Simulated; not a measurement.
Ti2N, first-principles data

Ti₂N:
```xyz
6
Lattice="4.9521 0.0000 0.0000 0.0000 4.9521 0.0000 0.0000 0.0000 3.0332" Properties=species:S:1:pos:R:3 pbc="T T T"
Ti     3.9472     1.0048     1.5166
Ti     1.0048     3.9472     1.5166
Ti     1.4712     1.4712     0.0000
Ti     3.4809     3.4809     0.0000
N      2.4760     2.4760     1.5166
N      0.0000     0.0000     0.0000
```

Space group P4_2/mnm (No. 136), anti-rutile; conventional cell a = 4.9521 Å, b = 4.9521 Å, c = 3.0332 Å, α = 90.00°, β = 90.00°, γ = 90.00°.

Method: the unnamed program at the PBE level (PAW). Geometry: relaxed at this level of theory. Other levels are named where they apply.

Cell and energy:

```json
{
  "volume_per_atom": "12.40 Å³",
  "density": "4.90 g/cm³",
  "Formation energy from the elements (no fitted shifts)": "-1.31 eV/atom"
}
```

Electronic structure:

```json
{
 "electronic_character": "metallic (no gap)",
 "Density of states at the Fermi level": "0.50 states/eV per atom (mean over ±0.08 eV)"
}
```

The workflow started from a Materials Project entry (that database holds measured and hypothetical structures alike); the Crystallography Open Database files this formula in space group No. 136, but the cells were not matched. Its standing as an ambient phase is unchecked. Symmetry was held in the PBE relaxation; whether a distortion lowers the energy is not shown. No spin polarisation was allowed. The references are the lowest solids computed at this level, not always the standard phases (solids in place of the gases).

Potentials: the earlier of the program's two PAW sets.
